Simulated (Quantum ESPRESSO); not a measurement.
```
MgCl2
1.0
    1.81098     1.04557     6.11727
   -1.81098     1.04557     6.11727
    0.00000    -2.09114     6.11727
Mg Cl
1 2
Direct
  0.00000   0.00000   0.00000
  0.25770   0.25770   0.25770
  0.74230   0.74230   0.74230
```
The cell was made here from a computed Materials Project entry: strained by +1 % along the unique axis and by -0.5 % across it, atoms relaxed (PBE without dispersion, pw.x of a modified build of Quantum ESPRESSO, symmetry kept). The parent is MgCl2 in R-3m; whether this form has been observed was not checked. Stability against distortions was not tested.

A lattice sum over point charges, one formal value an element (Mg +2, Cl -1), with no Sternheimer factor, costs far less than a self-consistent run. Taken along the main axis of each site's self-consistent tensor, it gives:

```json
[
 {"site": "Mg (atom 1)", "V along that axis, point charges (a.u.)": "-0.026"},
 {"site": "Cl (atoms 2, 3)", "V along that axis, point charges (a.u.)": "-0.006"}
]
```

Q: How do the values of PBE PAW (JTH datasets; density from pw.x of Quantum ESPRESSO, gradients reconstructed from it by a script) compare?

A: 
| site | Vzz, PAW (a.u.) | PAW over point charges |
|---|---|---|
| Mg | 0.029 | -1.1 |
| Cl | -0.183 | 31 |
Along that axis the sign differs on Mg.  Cores are frozen. Against all-electron runs on small test molecules, this scheme's |Vzz| missed by −3 to −9 % on Cl. Mg had no test against all-electron runs.
